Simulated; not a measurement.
Li₂Se:
```xyz
3
Lattice="0.0000 2.9927 2.9927 2.9927 0.0000 2.9927 2.9927 2.9927 0.0000" Properties=species:S:1:pos:R:3 pbc="T T T"
Li     1.4963     1.4963     1.4963
Li     4.4890     4.4890     4.4890
Se     0.0000     0.0000     0.0000
```

Relaxed with r²SCAN. Special points in fractions of this cell's reciprocal vectors: Γ (0.000, 0.000, 0.000); X (0.500, 0.000, 0.500); U (0.625, 0.250, 0.625); K (0.375, 0.375, 0.750); L (0.500, 0.500, 0.500); W (0.500, 0.250, 0.750).

Task: List the band energies nearest the valence-band maximum at these points for r²SCAN with spin–orbit coupling in a plane-wave PAW code.

Result: In eV from the valence-band maximum; about four levels below and three above (degenerate sets whole), none deeper than 8.9 eV; points with the same levels are listed once.

| k | below | above |
|---|---|---|
| Γ | 0.00 0.00 0.00 0.00 | 3.98 3.98 6.22 6.22 6.22 6.22 |
| X | -1.65 -1.65 -1.48 -1.48 | 3.35 3.35 6.74 6.74 |
| U | -2.15 -2.15 -1.28 -1.28 | 4.52 4.52 7.84 7.84 |
| L | -0.76 -0.76 -0.54 -0.54 | 5.76 5.76 6.50 6.50 |
| W | -1.97 -1.97 -1.83 -1.83 | 5.52 5.52 7.08 7.08 |

Space group Fm-3m (anti-fluorite). Symmetry was held in the r²SCAN relaxation.

Potentials: the later of the program's two PAW sets.
